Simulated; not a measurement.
A starting guess for Mo:

```yaml
crystal:
  lattice:
    - [-1.57500, 1.57500, 1.57500]
    - [1.57500, -1.57500, 1.57500]
    - [1.57500, 1.57500, -1.57500]
  atoms:
    - { symbol: Mo, position: [0.00000, 0.00000, 0.00000] }
```

### Question
What pressure does DFT-LDA with PAW potentials find here?

### Answer
-9.7 GPa.

### Question
Cell and atoms are relaxed under the start's symmetry. What changes?

### Answer
The volume shrinks by 3.5 % and the energy changes by -17 meV/atom; space group Im-3m. Structure at the end of this first relaxation, on a 15 × 15 × 15 k-mesh:
```yaml
crystal:
  lattice:
    - [-1.55644, 1.55644, 1.55644]
    - [1.55644, -1.55644, 1.55644]
    - [1.55644, 1.55644, -1.55644]
  atoms:
    - { symbol: Mo, position: [0.00000, 0.00000, 0.00000] }
```

The cell was relaxed with LDA under the symmetry of its start. The run is not spin-polarised.

Potentials: the earlier of the program's two PAW sets. The files were generated under PBE; for other functionals the program regenerates the frozen cores, and for LDA and PBEsol the local potential too.
